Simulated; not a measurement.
One crystal and one scan (scan of one atom of the cell) at two levels, PBE (plane waves to 420 eV, PAW, scalar-relativistic) and r2SCAN (plane waves to 500 eV, PAW, scalar-relativistic), each from its own relaxed cell and on its own mesh.

The crystal is ZrN (rock salt); one Zr atom of a 2-atom cell moves by s along Cartesian z, with its periodic images.

Energies are smeared free energies. ZrN is run without spin polarisation. ZrN was relaxed with its symmetry unable to fall. (PBE) Left out: 4 of 11 points, with atoms too close for the PAW data. (r2SCAN) Left out: 4 of 11 points, with atoms too close for the PAW data. With partly filled bands, energies and forces of such displacements shift with the k mesh and the smearing. Both scans cover s from -0.414 to 0.414 Å.

```
quantity                                                          run 1  run 2
----------------------------------------------------------------  -----  -----
Lattice constant a (Å)                                            4.595  4.586
Energy at s = 0.414 Å (meV/cell)                                    960    998
Force along the line at s = -0.414 Å (eV/Å)                       5.146  5.315
Force constant k = d²E/ds² at s = 0 (finite differences) (eV/Å²)   9.93  10.36
Zone-centre optical wavenumber from k (cm⁻¹)                        472    482
```

Q: Which run is which level?

A: Run 1 is PBE, run 2 is r2SCAN. PBE gives the lower value for: energy at s = 0.414 Å; force along the line at s = -0.414 Å; force constant k = d²E/ds² at s = 0; zone-centre optical wavenumber from k. They agree on: lattice constant a (within 0.2 %). Both give the same symmetry of the curve: even: the same for both signs. Neither level is exact: the differences show how much the result hangs on the functional.

(A displaced cell: forces are minus the slopes of the energy, force constants its curvatures, and phonons follow from these.)
